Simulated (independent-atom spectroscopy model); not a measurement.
Calculated by the mixture rule from the Elam, Ravel and Sieber tables (narrow beam). Densities come from database cells, mostly DFT-relaxed, and some compounds are hypothetical. Photon energy 40 keV.

Q: Which material comes closest to a target of 0.17 for narrow-beam half-value layer (mm)?
A. PaC₂ (10.604 g/cm³)
B. Cs₂ThAs₂O₈ (4.952 g/cm³)
C. LuPaO₄ (10.519 g/cm³)
D. ThAl₁₀Fe₂ (5.032 g/cm³)

A: D. The values are PaC₂ 0.0368; LuPaO₄ 0.0500; Cs₂ThAs₂O₈ 0.0928; ThAl₁₀Fe₂ 0.173.
